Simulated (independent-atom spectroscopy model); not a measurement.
Calculated: angle-resolved photoelectron peak ratio of a uniform film on a substrate, with effective attenuation lengths from TPP-2M inelastic mean free paths (nominal band gaps) corrected for elastic scattering by the single-scattering albedo, Dirac-Hartree-Slater cross sections, magic-angle geometry in the dipole approximation. Angles are from the surface normal. Film TiSi₂ (3.85 g/cm³) on GaN (6.15 g/cm³), photon energy 5414.7 eV, peaks Ti 1s (film) and Ga 2s (substrate).

Attenuation lengths: 0.931 nm for the film peak in the film, 6.25 nm for the substrate peak in the film and 5.36 nm in the substrate.

Q: The model is R = R∞·[1 − exp(−d/(L_f cos θ))]/exp(−d/(L_s cos θ)), with L_f and L_s the lengths of the film and substrate peaks in the film, and R∞ = 0.4734 the ratio of the two bulk signals. How thick is the film?

```csv
emission angle (°),film/substrate ratio
0,0.749
10,0.756
20,0.779
30,0.821
40,0.892
45,0.946
50,1.02
55,1.12
```

A: d = 3.1 nm. At normal emission 1 − exp(−d/L_f) = 0.964 and exp(−d/L_s) = 0.609, which gives R ≈ 0.749.
